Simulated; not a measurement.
SiW (CsCl type), relaxed and computed with several functionals (plane waves, PAW).

```
functional  a (Å)  ΔH_f (eV/atom)  B₀ by P(V) fit (GPa)
----------  -----  --------------  --------------------
r²SCAN      3.037            0.21                   251
PBEsol      3.031            0.05                   250
PBE         3.057            0.13                   233
```

Constructed cells (a structure type filled with these elements, in neither database checked): SiW, CsCl type. All cells were relaxed under the symmetry of their starts (and spin orders); stability against distortions was not tested throughout. Named crystals with no word on spin ran without spin polarisation. Spin–orbit coupling is left out wherever it is not named.

Potentials: the earlier of the program's two PAW sets. The files were generated under PBE; for other functionals the program regenerates the frozen cores, and for LDA and PBEsol the local potential too.

The program is a plane-wave DFT code.

Formation energies count from the lowest solids of the elements computed at the same level, not from gases.
